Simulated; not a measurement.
A starting guess for CsPbCl3:

```
CELL_PARAMETERS angstrom
      5.50045     0.00000     0.00000
      0.00000     5.50045     0.00000
      0.00000     0.00000     5.50045
ATOMIC_POSITIONS crystal
  Cs 0.00000 0.00000 0.00000
  Pb 0.50000 0.50000 0.50000
  Cl 0.00000 0.50000 0.50000
  Cl 0.50000 0.50000 0.00000
  Cl 0.50000 0.00000 0.50000
```

Question: What pressure does DFT-r²SCAN with PAW potentials find here?

Answer: 2.8 GPa.

Question: Cell and atoms are relaxed under the start's symmetry. What changes?

Answer: The volume grows by 9.6 % and the energy changes by -26 meV/atom; space group Pm-3m. Structure at the end of this first relaxation, on a coarse k-mesh:
```
CELL_PARAMETERS angstrom
      5.67112     0.00000     0.00000
      0.00000     5.67112     0.00000
      0.00000     0.00000     5.67112
ATOMIC_POSITIONS crystal
  Cs 0.00000 0.00000 0.00000
  Pb 0.50000 0.50000 0.50000
  Cl 0.00000 0.50000 0.50000
  Cl 0.50000 0.50000 0.00000
  Cl 0.50000 0.00000 0.50000
```

This is a known high-temperature phase of the composition, computed here at zero pressure and temperature. The cell was relaxed with r²SCAN under the symmetry of its start; whether a distortion lowers the energy is not shown. Spin–orbit coupling is left out wherever it is not named.

Potentials: the later of the program's two PAW sets.
